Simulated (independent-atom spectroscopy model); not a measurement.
Calculated: refractive index n = 1 − δ + i β from Henke atomic scattering factors, independent atoms; the tables cover 30 eV to 30 keV.

The intended calculation: ErB₄Ir₂Rh₂, density 12.36 g/cm³, photon energy 22162.9 eV.

**Question.** The run returned δ = 4.251e-07 and β = 2.017e-08. What was wrong with the input?

**Answer.** The density was typed ten times too small, and δ and β scale with it. The sound input gives δ = 4.251e-06 and β = 2.017e-07. The typed input was:

```yaml
formula: ErB4Ir2Rh2
density: 1.236   # g/cm3
photon_energy: 22162.9   # eV
```
